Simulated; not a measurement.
Computed with DFT PBE, scalar-relativistic, plane waves, PAW. No spin polarisation.

A search for TaGeW₆ relaxed 24 candidates briefly (structure types from databases with the species swapped, cells proposed by chemical analogy and random cells on Wyckoff sites, of up to 8 atoms) and refined the best few, then tested the leader with random kicks and phonons.

The zero of energy is the elements' standard structures at the same level; no fitted shifts are applied.

Problem. What is the best cell found for TaGeW₆?

Solution. Space group P4mm (No. 99), tetragonal, a = 3.248 Å, c = 12.280 Å. Ta is surrounded by 4 Ge at 2.76 Å, 5 W at 2.79–2.93 Å, 1 W at 3.13 Å and 4 Ta at 3.25 Å; around Ge lie 4 W at 2.69 Å, 4 Ta at 2.76 Å, 1 W at 2.94 Å, 1 W at 3.10 Å and 4 Ge at 3.25 Å; W on its first site is surrounded by 8 W at 2.77–2.79 Å and 6 W at 3.11–3.25 Å; W on its second site is surrounded by 8 W at 2.77–2.79 Å, 5 W at 3.12–3.25 Å and 1 Ta at 3.13 Å; W on its third site has 4 Ge at 2.69 Å, 4 W at 2.76 Å, 1 Ta at 2.93 Å and 5 W at 3.10–3.25 Å; 3 more sites not described. It came from a cell proposed by chemical analogy (P4mm). The next of the refined candidates lies 69 meV/atom higher. Its energy over the elements is +0.09 eV/atom, and it has no gap on the mesh. Its phonons show no imaginary mode on the q points computed. With its atoms moved at random it came back.

```cif
data_structure
_symmetry_space_group_name_H-M 'P4mm'
_symmetry_Int_Tables_number 99
_cell_length_a 3.2477
_cell_length_b 3.2477
_cell_length_c 12.2802
_cell_angle_alpha 90.000
_cell_angle_beta 90.000
_cell_angle_gamma 90.000
_cell_volume 129.52
loop_
_atom_site_label
_atom_site_type_symbol
_atom_site_symmetry_multiplicity
_atom_site_Wyckoff_symbol
_atom_site_fract_x
_atom_site_fract_y
_atom_site_fract_z
_atom_site_occupancy
Ta1 Ta 1 a 0.00000 0.00000 0.00622 1
Ge1 Ge 1 b 0.50000 0.50000 0.13023 1
W1 W 1 b 0.50000 0.50000 0.62291 1
W2 W 1 a 0.00000 0.00000 0.75133 1
W3 W 1 a 0.00000 0.00000 0.24491 1
W4 W 1 b 0.50000 0.50000 0.36944 1
W5 W 1 b 0.50000 0.50000 0.87746 1
W6 W 1 a 0.00000 0.00000 0.49749 1
```

It is the lowest found for this formula, but the separate elements lie lower; larger cells weren't tried. Spin–orbit coupling, which can matter for Ta and W, is left out. The runs of the search kept here took about 220 CPU minutes on Arm Neoverse V2, a shared host. Some types were kept out of the candidates beforehand, so the set may lack a known form.
